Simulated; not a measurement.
# Notes on Y2As2C

```yaml
crystal:
  lattice:
    - [2.02205, 3.50230, 0.00000]
    - [-2.02205, 3.50230, 0.00000]
    - [0.00000, 0.00000, 6.63468]
  atoms:
    - { symbol: As, position: [0.33330, 0.33340, 0.60700] }
    - { symbol: As, position: [0.66670, 0.66660, 0.39300] }
    - { symbol: Y, position: [0.33330, 0.33340, 0.22650] }
    - { symbol: Y, position: [0.66670, 0.66660, 0.77350] }
    - { symbol: C, position: [0.00000, 0.00000, 0.00000] }
```

Level: PBE, no spin polarisation; 420 eV; 10×10×5 Γ-centred mesh; gaussian occupations (width 0.1212 eV); the program, fixed geometry.

Electronic structure: It is a metal, with about 3.8 states/eV a cell as the mean within 0.25 eV of the Fermi level, mostly As p (43 %), Y d (30 %) and C p (21 %).
Forces: The largest is on Y4 (and as large on other atoms): 6.98 eV/Å, components (0.00, 0.00, 6.98). It makes 180° with the line to a nearest neighbour, As2 at 2.52 Å, pointing away from it.
Stress: The pressure is 21.4 GPa (compression positive), so with the atoms held at these fractions the cell would first expand; the forces are large, so a full relaxation may end otherwise. The principal stresses 16.7, 16.7, 30.9 GPa differ, so its shape would change too.
Relaxing would lower it.

Origin: a known structure type with other elements, at an estimated volume, so it need not be a known compound. Caveats: many states at the Fermi level without spin polarisation, so a magnetic state may lie lower; atoms or cell far from equilibrium.

Timing: the run behind this (5 atoms in its input) took 61 s (wall time) on one thread (processor not recorded). The program was a development build.
